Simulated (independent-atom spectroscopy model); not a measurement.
**X-ray reflectivity of La₂O₃ / ZnO / Si**

Calculated: specular X-ray reflectivity by Parratt recursion with Névot-Croce roughness and Henke factors; no beam divergence or background; θ is the grazing angle of incidence, not 2θ. Photon energy 8047.8 eV; layers from the top.

| layer | density (g/cm³) | thickness (nm) | roughness of its top (nm) |
| --- | --- | --- | --- |
| La₂O₃ | 5.9 | 3.54 | 0.85 |
| ZnO | 4.81 | 8.31 | 0.59 |
| Si | 2.33 | substrate | 0.79 |

(θ (°), log₁₀ R): (0.100, -0.04), (0.150, -0.06), (0.200, -0.09), (0.250, -0.20), (0.300, -0.40), (0.350, -0.76), (0.400, -1.36), (0.450, -2.13), (0.500, -2.14), (0.550, -1.97), (0.600, -2.01), (0.650, -2.19), (0.700, -2.50), (0.750, -2.93), (0.800, -3.25), (0.850, -3.22), (0.900, -3.14), (0.950, -3.17), (1.000, -3.33), (1.050, -3.62), (1.100, -4.06), (1.150, -4.65), (1.200, -4.80), (1.250, -4.59), (1.300, -4.54), (1.350, -4.67), (1.400, -5.00), (1.450, -5.63), (1.500, -6.77), (1.550, -5.81), (1.600, -5.47), (1.650, -5.40), (1.700, -5.50), (1.750, -5.74), (1.800, -6.10), (1.850, -6.42), (1.900, -6.39), (1.950, -6.25), (2.000, -6.21), (2.050, -6.28), (2.100, -6.44), (2.150, -6.70), (2.200, -7.06), (2.250, -7.49), (2.300, -7.85), (2.350, -7.93), (2.400, -7.93), (2.450, -8.00), (2.500, -8.13), (2.550, -8.30)

The reflectivity stays below one half from 0.3° on. Away from its ends the grid shows 5 minima deeper than 0.02 in log₁₀ R, and log₁₀ R is -8.3 at 2.55°.
